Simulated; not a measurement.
ZrO:
```yaml
crystal:
  lattice:
    - [5.24836, 0.00000, 0.00000]
    - [-2.62418, 4.54521, 0.00000]
    - [0.00000, 0.00000, 3.16591]
  atoms:
    - { symbol: Zr, position: [0.00000, 0.00000, 0.00000] }
    - { symbol: Zr, position: [0.33333, 0.66667, 0.50000] }
    - { symbol: Zr, position: [0.66667, 0.33333, 0.50000] }
    - { symbol: O, position: [0.40670, 0.00000, 0.00000] }
    - { symbol: O, position: [0.59330, 0.59330, 0.00000] }
    - { symbol: O, position: [0.00000, 0.40670, 0.00000] }
```

Relaxed with PBEsol. Special points in fractions of this cell's reciprocal vectors: Γ (0.000, 0.000, 0.000); M (0.500, 0.000, 0.000); K (0.333, 0.333, 0.000); A (0.000, 0.000, 0.500); L (0.500, 0.000, 0.500); H (0.333, 0.333, 0.500).

Question: List the band energies nearest the Fermi level at these points for DFT-PBEsol with PAW potentials.

Answer: In eV from the Fermi level; about four levels below and three above (degenerate sets whole), none deeper than 8.9 eV; points with the same levels are listed once.

```json
[
 {"k": "Γ", "below": "-4.05 -0.83 -0.83 -0.55", "above": "0.70 0.70 1.19 1.19"},
 {"k": "M", "below": "-5.35 -2.85 -2.11 -1.78", "above": "0.33 1.75 2.10"},
 {"k": "K", "below": "-5.68 -2.82 -1.72 -1.72", "above": "0.59 1.42 1.42"},
 {"k": "A", "below": "-5.88 -5.88 -5.78 -2.27 -2.27", "above": "0.07 1.38 1.38"},
 {"k": "L", "below": "-5.57 -2.28 -1.33 -0.81", "above": "1.03 1.29 2.29"},
 {"k": "H", "below": "-5.73 -5.73 -1.69 -1.69 -1.33", "above": "1.53 1.53 2.18 2.18"}
]
```

Space group P-62m. The start of the workflow was typed in or built on a structure type; neither database checked (COD, Materials Project) lists it. COD files the formula under space group No. 225. Whether it is the stable phase at ambient conditions was not checked. The cell was relaxed with PBEsol under the symmetry of its start; its stability against distortions is not shown here. No spin polarisation was allowed. A small band overlap can be real or an error of a semilocal functional. Spin–orbit coupling is left out wherever it is not named.

Potentials: the earlier of the program's two PAW sets. The files were generated under PBE; for other functionals the program regenerates the frozen cores, and for LDA and PBEsol the local potential too.
